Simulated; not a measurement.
# RaSi₂ (MoSi2-type structure)

Method: PBEsol, scalar-relativistic; no spin polarisation; PAW, 600 eV, Γ-centred 12×12×12 mesh, 0.05 eV Gaussian smearing; PAW files: the program's generated set soft_2.

```
CELL_PARAMETERS angstrom
-1.75855 1.75855 5.90476
1.75855 -1.75855 5.90476
1.75855 1.75855 -5.90476
ATOMIC_POSITIONS crystal
Ra 0.00000 0.00000 0.00000
Si 0.28636 0.28636 0.00000
Si 0.71364 0.71364 0.00000
```

The cell came from substitution into a structure type; no database entry of this phase was matched, which doesn't show that none exists.

The run above is the reference. The same cell was run again with other input settings; several of them aren't fit for production, so the rows show the settings' effect and aren't properties of the material.

| keys changed | outcome | ΔE (meV/atom) | P (GPa) | gap on the mesh (eV) | cell moment (μB) | largest force component (eV/Å) | SCF iterations | rough core-seconds | new warnings |
| --- | --- | --- | --- | --- | --- | --- | --- | --- | --- |
| none (reference) | converged | 0.0 | 0.0 | metal | – | 0.010 | – | – | – |
| scf.occupations.method: "gaussian" → "fermi_dirac"; scf.occupations.width: 0.05 → 0.001 | converged | 0.0 | 0.0 | metal | – | 0.006 | 9 | 50 | – |
| hamiltonian.xc: "pbesol" → "pbe"; hamiltonian.dispersion: "d3bj" | converged | – | 0.1 | metal | – | 0.011 | 8 | 60 | – |

ΔE is the energy with the smearing extrapolated to zero. It is left out where the change alters the Hamiltonian or the spin treatment. The varied runs start from atomic densities (corrected by the program's trained start where that serves), with the default search for lower states unless a row changes it.

Question: What happens with these changes: accuracy: "high"; hamiltonian.pseudopotentials: {"kind": "nc"}?

Answer: outcome refused, SCF iterations 0, rough core-seconds 0.1.

In «hamiltonian.xc: "pbesol" → "pbe"; hamiltonian.dispersion: "d3bj"» the pressure rises though a dispersion correction pulls inward, so the other changes outweigh it.

Of the reference: Scalar-relativistic only: spin–orbit splittings of the heavy atoms' levels are missing.

Hardware used for the timed runs behind this: 4 threads of Arm Neoverse N1. The hosts were shared, and the program was a development build.
